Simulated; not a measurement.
PtTe2:
```yaml
crystal:
  lattice:
    - [6.12497, 0.00000, 0.00000]
    - [0.00000, 6.42261, 0.00000]
    - [0.00000, 0.00000, 30.00000]
  atoms:
    - { symbol: Pt, position: [0.00000, 0.00000, 0.50000] }
    - { symbol: Pt, position: [0.50000, 0.50000, 0.50000] }
    - { symbol: Te, position: [0.11874, 0.36790, 0.47141] }
    - { symbol: Te, position: [0.88126, 0.63210, 0.52859] }
    - { symbol: Te, position: [0.38126, 0.86790, 0.47141] }
    - { symbol: Te, position: [0.61874, 0.13210, 0.52859] }
```
Free-standing layer in the xy plane with vacuum along z and no interaction between images.

Relaxed with PBE.

All from DFT-PBE with PAW potentials, unless another level is named. Give the band gap.

1.39 eV (indirect).

What about the gap with spin–orbit coupling?

1.34 eV.

Next, the electron affinity (Kohn–Sham)?

3.81 eV.

Next, the hole effective mass, in the valley on the Γ–X line, 79 % of the way from Γ?

0.43 along x, 12 along y (mₑ).

Space group P2_1/c (puckered pentagonal (PdSe2)-type). The layer was typed in or built on a layer type; whether it exists free-standing was not checked. The PBE relaxation kept the symmetry of its start; whether a distortion lowers the energy is not shown. The run is not spin-polarised. Scalar-relativistic: spin–orbit coupling is off unless named, which matters more the heavier the elements.

Potentials: the later of the program's two PAW sets.
